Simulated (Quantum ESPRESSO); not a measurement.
Electric field gradients in Na₂BrCl

```yaml
crystal:
  lattice:
    - [2.03603, 1.17550, 6.65812]
    - [-2.03603, 1.17550, 6.65812]
    - [0.00000, -2.35100, 6.65812]
  atoms:
    - { symbol: Na, position: [0.25419, 0.25419, 0.25419] }
    - { symbol: Na, position: [0.74581, 0.74581, 0.74581] }
    - { symbol: Br, position: [0.50000, 0.50000, 0.50000] }
    - { symbol: Cl, position: [0.00000, 0.00000, 0.00000] }
```
The geometry is a computed Materials Project entry, not a measured one. It is Na2BrCl in R-3m; whether this form has been observed was not checked. Stability against distortions was not tested.

Computed: field gradients by PBE PAW (JTH datasets; density from pw.x of a modified build of Quantum ESPRESSO, gradients reconstructed from it by a script), 30 Ha, k-mesh 7×7×7 through Γ.

| site | site symmetry | Vzz (10²¹ V/m²) | η_Q | ∣C_Q∣ (MHz) |
|---|---|---|---|---|
| Na (atoms 1, 2) | 3m | under 0.2 | – | under 0.49 (²³Na) |
| Br (atom 3) | -3m | 2.23 | 0.00 | 16.9 (⁷⁹Br) |
| Cl (atom 4) | -3m | -0.92 | 0.00 | 1.82 (³⁵Cl) |

Quadrupole moments taken as inputs (sizes, barn, from the tables of PySCF and pymatgen): ²³Na 0.104, ⁷⁹Br 0.313, ³⁵Cl 0.0817.

Convention: |Vzz| is the largest principal value, η_Q = (Vxx − Vyy)/Vzz, |C_Q| = |eQVzz/h|. Cores are frozen. Against all-electron runs on small test molecules, this scheme's |Vzz| missed by −5 % on Br, −3 to −9 % on Cl.
